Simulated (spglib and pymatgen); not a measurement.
This cell was written in a non-standard basis with a shifted origin.

```xyz
5
Lattice="0.0000 5.0957 0.0000 -5.0957 5.0957 0.0000 0.0000 0.0000 5.0957" Properties=species:S:1:pos:R:3 pbc="T T T"
As    -0.3646     4.1900     5.0621
N     -2.9125     6.7378     2.5143
Sr    -2.9125     6.7378     5.0621
Sr    -2.9125     4.1900     2.5143
Sr    -0.3646     1.6421     2.5143
```

Q: Reduce this cell to its standard setting and name the space group.

A: Cubic, point group m-3m, Pearson symbol cP5, anti-perovskite structure; the primitive cell holds 5 atoms. Sites, in one of the equivalent choices of origin:

Space group Pm-3m (No. 221); a = b = c = 5.096 Å, α = β = γ = 90.00°

```json
[
 {"atom": "Sr", "site": "3c", "symmetry": "4/mm.m", "x": "0.0000", "y": "0.5000", "z": "0.5000"},
 {"atom": "As", "site": "1a", "symmetry": "m-3m", "x": "0.0000", "y": "0.0000", "z": "0.0000"},
 {"atom": "N", "site": "1b", "symmetry": "m-3m", "x": "0.5000", "y": "0.5000", "z": "0.5000"}
]
```

Structure: Materials Project mp-1013555, relaxed with DFT. Worked out with spglib and pymatgen to 0.01 Å.
